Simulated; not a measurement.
## What settings do to one calculation: (110) superlattice of 3 and 3 atomic planes of diamond Si and GaP, in-plane a of GaP, 12 atoms

unnamed code (PAW, plane waves), atoms fixed. The base input:

```yaml
crystal:
  lattice:
    - [2.719244, -2.719244, 0.000000]
    - [0.000000, 0.000000, 5.438488]
    - [-8.150253, -8.150253, 0.000000]
  atoms:
    - { symbol: Ga, position: [0.000685, 0.983071, 0.667121] }
    - { symbol: Ga, position: [0.504545, 0.500489, 0.503367] }
    - { symbol: Ga, position: [0.515961, 0.491423, 0.831555] }
    - { symbol: Si, position: [0.992282, 0.997538, 0.994688] }
    - { symbol: Si, position: [0.001443, 0.996472, 0.334816] }
    - { symbol: Si, position: [0.016772, 0.260301, 0.167187] }
    - { symbol: Si, position: [0.497683, 0.758891, 0.327302] }
    - { symbol: Si, position: [0.520038, 0.503724, 0.169748] }
    - { symbol: Si, position: [0.513472, 0.753038, 0.001876] }
    - { symbol: P, position: [0.989441, 0.243115, 0.499984] }
    - { symbol: P, position: [0.992332, 0.247014, 0.831887] }
    - { symbol: P, position: [0.486893, 0.761703, 0.670649] }
kpoints:
  mp_grid: { grid: [4, 3, 1] }
hamiltonian:
  xc: pbesol
scf:
  occupations: { method: fermi_dirac, width: 0.01 }
output:
  forces: true
  eigenvalues: true
  stress: true
  populations: true
```

Command:

```sh
dft run in.yaml --threads 7 --pin off --max-ram 13300MiB --runs-dir r --events-out ev --progress --plain
```

It converged in 8 iterations and 2.6 s of wall time on 7 threads of a Neoverse-V2 processor, on a host shared with other runs; peak host memory 0.83 GiB; largest force component 1.60 eV/Å, pressure 0.69 GPa. The cutoff was the default, 420 eV. The base isn't a converged reference: it has few k points, and its atoms are unrelaxed. Each run below changes the keys shown and caps the iterations.

```tsv
run	changed	ending	iterations	free energy less the base (meV per atom)	rms change of forces (eV/Å)	change of pressure (GPa)	wall time (s, shared host)
1	max_iter 6, dr2_threshold 1e-09	not converged	–	–	–	–	–
2	accuracy high, width 0.5 eV, max_iter 80	converged	12	-70.1	0.241	0.29	2.6 CPU
3	mixing algorithm anderson, n_extra_bands 4, max_iter 60, total_charge -1	converged	11	other zero	0.200	-1.84	1.9 CPU
4	xc_grid 2 (2 is the default), max_iter 70	converged	8	0.0	0.000	0.00	1.6 CPU
5	n_extra_bands 4, max_iter 80	converged	8	0.0	0.000	0.00	1.5 CPU
6	xc_grid 1 (2 is the default), dr2_threshold 0.001, width 0.1 eV, max_iter 90	converged	6	-0.5	0.023	-0.03	1.5 CPU
7	dr2_threshold 1e-09, initial_magnetization 8, max_iter 60	converged	18	0.0	0.000	0.00	4.1 CPU
8	ecutrho_ratio 3, dr2_threshold 0.0001, max_iter 60	converged	6	-0.1	0.000	0.00	1.6 CPU
```

«Other zero»: another functional, charge or dispersion term moves the zero of energy, so the difference says nothing of accuracy.

Problem. Which changes leave the result alone, and which of the same physical model moves the forces most?

Solution. The forces move by under 0.002 eV/Å in runs 4, 5, 7, 8. Run 2 (accuracy high, width 0.5 eV, max_iter 80) moves them most among the runs with the same functional, charge and dispersion term, by 0.241 eV/Å.

Problem. Why did some runs give no result?

Solution. - run 1: did not converge after 6 iterations: dr2 = 2.30e-6 (threshold 1.00e-9), under the density mixer `msr1`, which `scf.mixing.algorithm: auto` chose by the deck's other keys (type `scf.mixing.algorithm: msr1` to keep it);
